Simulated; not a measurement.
Unnamed-code input:

Unnamed-code input:
```yaml
crystal:
  lattice:
    - [10.2061428069, 0.0, 0.0]
    - [0.0, 3.4268985402, 0.0]
    - [0.0, 0.0, 3.7660832484]
  atoms:
    - { symbol: Zr, position: [0.8811204763, 0.75, 0.7504776806] }
    - { symbol: Zr, position: [0.1188795237, 0.25, 0.2495223194] }
    - { symbol: Zr, position: [0.6188795237, 0.25, 0.2504776806] }
    - { symbol: Zr, position: [0.3811204763, 0.75, 0.7495223194] }
    - { symbol: O, position: [0.2165293548, 0.75, 0.4047764901] }
    - { symbol: O, position: [0.7834706452, 0.25, 0.5952235099] }
    - { symbol: O, position: [0.2834706452, 0.25, 0.9047764901] }
    - { symbol: O, position: [0.7165293548, 0.75, 0.0952235099] }
    - { symbol: O, position: [0.4744047392, 0.75, 0.2599117963] }
    - { symbol: O, position: [0.5255952608, 0.25, 0.7400882037] }
    - { symbol: O, position: [0.0255952608, 0.25, 0.7599117963] }
    - { symbol: O, position: [0.9744047392, 0.75, 0.2400882037] }
kpoints:
  mp_grid: { grid: [3, 8, 7] }
  band_path:
    path:
      - [[0.0, 0.0, 0.0], [0.5, 0.0, 0.0], [0.5, 0.5, 0.0], [0.0, 0.5, 0.0], [0.0, 0.0, 0.0], [0.0, 0.0, 0.5], [0.5, 0.0, 0.5], [0.5, 0.5, 0.5], [0.0, 0.5, 0.5], [0.0, 0.0, 0.5]]  # Γ-X-S-Y-Γ-Z-U-R-T-Z
      - [[0.5, 0.0, 0.0], [0.5, 0.0, 0.5]]  # X-U
      - [[0.0, 0.5, 0.0], [0.0, 0.5, 0.5]]  # Y-T
      - [[0.5, 0.5, 0.0], [0.5, 0.5, 0.5]]  # S-R
      - [VBM, CBM]
    npoints: 9
basis: { xc_grid: 2 }
hamiltonian:
  xc: lda
  pseudopotentials: { kind: paw }
scf:
  n_extra_bands: 24
  convergence: { dr2_threshold: 0.0000000001 }
  occupations: { method: fixed }
checkpoint: { write: static.run }
output:
  forces: true
  stress: true
  eigenvalues: true
  cutoff_correction: 700 eV
  dos:
    e_range: [-15.0, 12.0]
    de: 0.05
    nscf_kmesh: { grid: [4, 12, 11] }
    projected: { site_lists: { cell: [O, Zr] } }
```

Output (shortened):

```
Pseudopotentials: kind: paw
Pseudopotential: Zr, paw, valence charge 12
Pseudopotential: O, paw, valence charge 6
Functional definition: SPW92
Crystal: 12 atoms, lattice volume = 131.720 Å³
Basis set: ecut = 420 eV, 2577 PW (Γ), exchange–correlation on 144×48×54 points (8 copies of the dense FFT grid, shifted against one another)
Bands: 72, of which v1, the nominal top of the filled ones, is band 48 counted from 1 (47 counted from 0)
Symmetry: 8 space group operations
Space group: Pnma (ITA 62), of the structure as read, at distance tolerance 5.1e-5 Å
k-points: 40 of 168
PAW frozen core: Zr, regenerated for the run's functional, and the local potential with it
PAW frozen core: O, regenerated for the run's functional, and the local potential with it
Initial wavefunctions: pseudopotential atomic-orbital guess
Eigensolver: davidson
Functional: x = slater, c = lda
SCF iter   1: F=—  HF=-20774.393107 eV  |F-HF|=—  |Δ(HF+E_count)|=         —  Δρ=1.84e-2  dr2=3.95e-1  ethr=1.77e-3  ⟨swp⟩=4.3  Hψ=9562  notcnv=0  defer=795
all-band conjugate gradients solve this SCF's bands
preconditioner: auto → Resta (q_TF=auto, 2.588 Å⁻¹)
SCF iter   2: F=—  HF=-20774.303264 eV  |F-HF|=—  |Δ(HF+E_count)|=   8.98e-2  Δρ=6.15e-3  dr2=2.26e-2  ethr=4.12e-4  ⟨swp⟩=2.0  Hψ=4095  notcnv=0  defer=873
SCF iter   3: F=—  HF=-20774.297583 eV  |F-HF|=—  |Δ(HF+E_count)|=   5.68e-3  Δρ=2.58e-3  dr2=4.40e-3  ethr=2.35e-5  ⟨swp⟩=2.0  Hψ=3524  notcnv=0  defer=880
SCF iter   4: F=—  HF=-20774.296407 eV  |F-HF|=—  |Δ(HF+E_count)|=   1.18e-3  Δρ=2.99e-4  dr2=1.06e-4  ethr=4.59e-6  ⟨swp⟩=2.9  Hψ=3456  notcnv=0  defer=880
SCF iter   5: F=—  HF=-20774.296395 eV  |F-HF|=—  |Δ(HF+E_count)|=   1.24e-5  Δρ=8.24e-5  dr2=7.55e-6  ethr=1.10e-7  ⟨swp⟩=2.3  Hψ=3423  notcnv=0  defer=713
SCF iter   6: F=—  HF=-20774.296393 eV  |F-HF|=—  |Δ(HF+E_count)|=   1.60e-6  Δρ=5.11e-5  dr2=2.97e-6  ethr=7.86e-9  ⟨swp⟩=2.0  Hψ=3447  notcnv=0  defer=713
SCF iter   7: F=—  HF=-20774.296392 eV  |F-HF|=—  |Δ(HF+E_count)|=   4.35e-7  Δρ=2.03e-5  dr2=4.67e-7  ethr=3.09e-9  ⟨swp⟩=2.0  Hψ=2814  notcnv=0  defer=713
SCF iter   8: F=—  HF=-20774.296392 eV  |F-HF|=—  |Δ(HF+E_count)|=   6.52e-8  Δρ=5.41e-6  dr2=3.42e-8  ethr=4.87e-10  ⟨swp⟩=2.0  Hψ=2874  notcnv=0  defer=713
SCF iter  10: F=-20774.296392 eV  HF=-20774.296392 eV  |F-HF|=3.64e-12  |Δ(HF+E_count)|=  5.09e-11  Δρ=3.94e-8  dr2=2.07e-12  ethr=1.00e-12  ⟨swp⟩=11.0  Hψ=14531  notcnv=0
SCF 1 converged in 10 iterations: F = -20774.296392 eV  dr2 = 2.07e-12
NSCF: frozen V_eff on 64 k-points
NSCF: frozen V_eff on 64 k-points
NSCF: frozen V_eff on 64 k-points
NSCF: frozen V_eff on 64 k-points
NSCF: frozen V_eff on 45 k-points
NSCF: frozen V_eff on 21 k-points
NSCF: frozen V_eff on 20 k-points
NSCF: frozen V_eff on 18 k-points
NSCF: frozen V_eff on 3 k-points
NSCF: frozen V_eff on 22 k-points
NSCF: frozen V_eff on 18 k-points
NSCF: frozen V_eff on 6 k-points
NSCF: frozen V_eff on 17 k-points
NSCF: frozen V_eff on 7 k-points
NSCF: frozen V_eff on 6 k-points
NSCF: frozen V_eff on 4 k-points
NSCF: frozen V_eff on 17 k-points
NSCF: frozen V_eff on 17 k-points
NSCF: frozen V_eff on 7 k-points
NSCF: frozen V_eff on 6 k-points
NSCF: frozen V_eff on 122 k-points
NSCF: frozen V_eff on 126 k-points
SCF converged after 10 iterations
Free energy (F): -20774.296392 eV
Harris-Foulkes:  -20774.296392 eV  (|F-HF|=3.64e-12)
Internal energy: -20774.296392 eV  (E = F + TS)
E sigma→0 (E₀):  -20774.296392 eV
Estimated correction to a cutoff of 700 eV: -0.070033 eV
Fermi energy:    11.293969 eV
--- Per-component energies (eV) ---
  E_band       = -277.998205
  E_kinetic    = 2750.852439
  E_local      = -4650.429697  (includes V_loc(G=0)·N_el)
  E_nonlocal   = 718.641541
  E_hartree    = 1524.612592
  E_xc         = -1233.366233
  E_vxc        = -1523.173995  (∫ρ·V_xc dr)
  E_paw        = -12570.097811  (= ΣΔE_a)
  E_vpaw       = -623.134157  (= ΣTr[D̂ρ^β])
  E_aug_tail   = 0.020486  (compensation charges beyond the density's cutoff)
  E_ewald      = -7316.786683
  E_core_change = 2.256976  (= ΣΔE_core)
  E_smearing   =  0.000000  (= −TS)
  E_closure    = 0.000000  (closes the sum)
  Σ components = -20774.296392   (vs F -20774.296392, Δ=0.00e0)
  [band-id]    e_kinetic+e_local+e_nonlocal+2·e_hartree+e_vxc+e_vpaw+e_augmentation_tail = -277.998201   (vs E_band -277.998205, Δ=3.68e-6)
--- Forces (eV/Å), atoms counted from 1 ---
  atom   1  Zr     0.00036105     0.00000000    -0.00039187
  atom   2  Zr    -0.00036105     0.00000000     0.00039187
  atom   3  Zr    -0.00036105     0.00000000    -0.00039187
  atom   4  Zr     0.00036105     0.00000000     0.00039187
  atom   5  O      0.00084072     0.00000000     0.00061665
  atom   6  O     -0.00084072     0.00000000    -0.00061665
  atom   7  O     -0.00084072     0.00000000     0.00061665
  atom   8  O      0.00084072     0.00000000    -0.00061665
  atom   9  O     -0.00029262     0.00000000    -0.00022256
  atom  10  O      0.00029262     0.00000000     0.00022256
  atom  11  O      0.00029262     0.00000000    -0.00022256
  atom  12  O     -0.00029262     0.00000000     0.00022256
  max |Σ_I F_I| component: 2.17e-19 eV/Å
--- Stress (GPa, compression-positive) ---
       -0.008391       0.000000       0.000000
        0.000000      -0.018327       0.000000
        0.000000       0.000000      -0.002761
  P = ⅓ Tr σ = -0.0098 GPa (-0.098 kbar)
  The stress holds the Pulay correction. Without it, at fixed plane waves, as pw.x and ABINIT print it: P = -0.9901 GPa
  The stress includes an estimate of the error left by incomplete SCF convergence (largest component  0.0000 GPa; it does not cover the PAW one-centre terms).
--- Band table (eV; the first three rows and the last of 40) ---
  k-point 0: bands = ["-35.8965", "-35.8718", "-35.8528", "-35.8279", "-14.6386", "-14.3320", "-14.2429", "-14.1389", "-14.0202", "-14.0177", "-13.9815", "-13.9140", "-13.8810", "-13.8773", "-13.8528", "-13.8123", "-6.2258", "-5.4339", "-4.9042", "-4.9015", "-4.7406", "-4.1771", "-4.0776", "-3.9689", "6.2446", "6.3375", "6.4136", "6.8139", "7.0578", "7.1404", "7.1866", "7.4122", "7.5364", "7.8411", "8.7008", "8.8758", "8.9048", "9.2728", "9.7110", "9.7650", "9.8845", "10.2706", "10.3553", "10.6272", "10.7854", "11.1205", "11.2680", "11.2940", "15.5162", "15.5572", "15.8253", "16.0930", "16.4478", "16.6223", "16.7090", "16.7579", "17.8154", "17.9208", "18.3212", "19.2392", "19.2503", "19.3529", "19.4512", "19.5817", "20.0123", "20.0879", "20.2992", "20.5672", "21.1936", "21.2237", "21.2730", "23.6095"]
  k-point 1: bands = ["-35.8912", "-35.8689", "-35.8518", "-35.8294", "-14.6005", "-14.4098", "-14.2967", "-14.1991", "-14.0192", "-13.9772", "-13.9710", "-13.9547", "-13.9100", "-13.8814", "-13.8802", "-13.8184", "-6.0413", "-5.4237", "-4.9265", "-4.8058", "-4.6214", "-4.2418", "-4.0083", "-4.0047", "6.0388", "6.5006", "6.8600", "6.8719", "6.9013", "7.2312", "7.3447", "7.3847", "7.5639", "7.7797", "8.8492", "8.9291", "9.0495", "9.2017", "9.6807", "9.7099", "9.7761", "10.1504", "10.1960", "10.5159", "10.5955", "11.0801", "11.1192", "11.1596", "15.6963", "15.7245", "15.9477", "16.1601", "16.4148", "16.5205", "16.5694", "16.6775", "17.6277", "18.1673", "18.4101", "18.7489", "18.7695", "19.3951", "19.5131", "19.7309", "20.0199", "20.0713", "20.3006", "20.8478", "20.9338", "21.1654", "21.5143", "23.6884"]
  k-point 2: bands = ["-35.8775", "-35.8620", "-35.8501", "-35.8346", "-14.5461", "-14.5185", "-14.4196", "-14.3114", "-14.1316", "-13.9842", "-13.9767", "-13.9427", "-13.9204", "-13.9001", "-13.8794", "-13.8369", "-5.5854", "-5.3898", "-5.0470", "-4.6324", "-4.3286", "-4.2959", "-4.1081", "-3.9074", "6.2603", "6.6140", "6.8449", "7.1034", "7.1759", "7.3285", "7.3886", "7.6808", "7.7127", "8.0193", "8.8013", "8.9484", "9.0649", "9.1821", "9.3252", "9.6206", "9.7838", "9.9208", "9.9413", "10.2621", "10.2925", "10.6670", "10.9691", "11.1377", "15.6464", "15.8660", "16.0070", "16.0215", "16.0948", "16.1006", "16.8982", "17.0046", "17.3253", "17.8318", "18.1023", "18.4249", "18.8324", "19.4782", "19.5730", "19.6538", "20.0384", "20.1014", "20.6920", "20.9084", "21.0213", "21.2377", "21.6600", "23.3927"]
  k-point 39: bands = ["-35.8222", "-35.8222", "-35.8222", "-35.8222", "-14.6659", "-14.6659", "-14.5985", "-14.5985", "-14.2153", "-14.2153", "-14.1419", "-14.1419", "-14.0391", "-14.0391", "-14.0317", "-14.0317", "-4.7811", "-4.7811", "-4.6616", "-4.6616", "-4.1183", "-4.1183", "-3.9970", "-3.9970", "6.0582", "6.0582", "6.3372", "6.3372", "7.6300", "7.6300", "8.1175", "8.1175", "8.6773", "8.6773", "8.7883", "8.7883", "9.2997", "9.2997", "9.5605", "9.5605", "9.9293", "9.9293", "10.0316", "10.0316", "10.9061", "10.9061", "11.1364", "11.1364", "16.2986", "16.2986", "16.3770", "16.3770", "16.7457", "16.7457", "16.8752", "16.8752", "17.5759", "17.5759", "17.6228", "17.6228", "18.7459", "18.7459", "18.8259", "18.8259", "19.4612", "19.4612", "19.4911", "19.4911", "24.0572", "24.0572", "24.2788", "24.2788"]
  band table: 72 of 72 bands, residual norms ≤ 1.0e-3 eV
```

Cost: very roughly 3 core-minutes on shared cores.

The workflow started from a Materials Project entry (that database holds measured and hypothetical structures alike); the Crystallography Open Database copy checked does not list it. It is not the phase usual at ambient conditions (space group No. 14). The cell was relaxed with LDA under the symmetry of its start; whether a distortion lowers the energy is not shown. The run is not spin-polarised. Spin–orbit coupling is left out wherever it is not named.

Potentials: the later of the program's two PAW sets.

The unnamed code is a plane-wave DFT program.
